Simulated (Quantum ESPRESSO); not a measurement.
Field gradients of Li6MgBr8 from a PBE PAW density (pw.x of a modified build of Quantum ESPRESSO, JTH datasets) with the all-electron reconstruction of Petrilli and co-workers, 20 Ha, k-mesh 4×4×4 through Γ:

```
CELL_PARAMETERS angstrom
      0.00000     5.45922     5.45922
      5.45922     0.00000     5.45922
      5.45922     5.45922     0.00000
ATOMIC_POSITIONS crystal
  Li 0.00000 0.50000 0.00000
  Li 0.50000 0.00000 0.00000
  Li 0.50000 0.00000 0.50000
  Li 0.00000 0.50000 0.50000
  Li 0.00000 0.00000 0.50000
  Li 0.50000 0.50000 0.00000
  Mg 0.00000 0.00000 0.00000
  Br 0.25000 0.25000 0.25000
  Br 0.75000 0.75000 0.75000
  Br 0.24447 0.75553 0.24447
  Br 0.75553 0.24447 0.75553
  Br 0.24447 0.75553 0.75553
  Br 0.75553 0.24447 0.24447
  Br 0.24447 0.24447 0.75553
  Br 0.75553 0.75553 0.24447
```
Geometry: a computed entry of the Materials Project; it was not checked against measured cells. It is Li6MgBr8 in Fm-3m; whether this form has been observed was not checked. Stability against distortions was not tested.

Vzz is the sum of three terms, each taken along its main axis: the smooth valence density, the ions (nucleus and frozen core) with the augmentation charges of all other spheres, and the all-electron minus smooth density in the atom's own sphere. The split hangs on the datasets.  Cores are frozen. Against all-electron runs on small test molecules, this scheme's |Vzz| missed by −5 % on Br.

```json
[
 {"site": "Br2 (atoms 10, 11, 12, 13, 14, 15)", "smooth valence density": "0.001", "ions and other spheres": "0.003", "own sphere": "[?]", "Vzz (a.u.)": "[?]"}
]
```

Q: What belongs in the gaps?

A: 
- Br2 (atoms 10, 11, 12, 13, 14, 15), own sphere: 0.123
- Br2 (atoms 10, 11, 12, 13, 14, 15), Vzz (a.u.): 0.128
